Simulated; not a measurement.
Monolayer SnH (capped honeycomb (chair)-type, P-3m1 in the vacuum cell, 4 atoms) under equal strain ε along x and y, atoms relaxed, DFT-PBE with PAW potentials. Strained cells keep size and symmetry, so the Sn sheet's own buckling can relax but ripples longer than the cell cannot form; words on stability below refer to the unstrained layer.

| ε (%) | tension xx (N/m) |
|---|---|
| -4 | -1.73 |
| -2 | -0.80 |
| 0 | 0.00 |
| 2 | 0.67 |
| 4 | ? |

**Question.** Fit the shown tensions and predict the withheld one.

**Answer.** A parabola gives σ = 0.00 + 36.8ε + (-163)ε² N/m, whose slope estimates C11 + C12. At ε = 0.04 that is 1.21 N/m. The run itself gave 1.17 N/m. The band gap, open at the other strains, has closed at Γ in this run, and on its 12 × 12 k-mesh the changed filling at that one point can shift the tension by about as much as the fit misses. The small miss is therefore no measure of the layer's higher-order elasticity.

The layer was typed in or built on a layer type; whether it exists free-standing was not checked. The PBE relaxation kept the symmetry of its start; its stability against distortions is not shown here. Scalar-relativistic: spin–orbit coupling is off unless named, which matters more the heavier the elements.

Potentials: the later of the program's two PAW sets.
